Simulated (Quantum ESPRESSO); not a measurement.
```xyz
4
Lattice="3.9093 0.0000 0.0000 0.0000 3.9093 0.0000 0.0000 0.0000 5.5221" Properties=species:S:1:pos:R:3 pbc="T T T"
Zn     1.9546     0.0000     4.2137
Zn     0.0000     1.9546     1.3084
Se     0.0000     0.0000     2.7611
S      1.9546     1.9546     0.0000
```
The cell comes from the Materials Project (a computed structure). It is Zn2SeS in P-4m2; whether this form has been observed was not checked. Stability against distortions was not tested.

A lattice sum over point charges, one formal value an element (Zn +2, Se -2, S -2), with no Sternheimer factor, costs far less than a self-consistent run. Taken along the main axis of each site's self-consistent tensor, it gives:

```json
[
 {"site": "Zn (atoms 1, 2)", "V along that axis, point charges (a.u.)": "-0.007"},
 {"site": "Se (atom 3)", "V along that axis, point charges (a.u.)": "0.007"},
 {"site": "S (atom 4)", "V along that axis, point charges (a.u.)": "-0.008"}
]
```

Task: How do the values of a PBE PAW density (pw.x of a modified build of Quantum ESPRESSO, JTH datasets) with the all-electron reconstruction of Petrilli and co-workers compare?

Result: 
```csv
site,"Vzz, PAW (a.u.)",PAW over point charges
Zn,-0.034,4.8
Se,0.331,49
S,-0.149,19
```
  Cores are frozen. Against all-electron runs on small test molecules, this scheme's |Vzz| missed by +4 % on Zn, −3 % on S. Se had no test against all-electron runs.
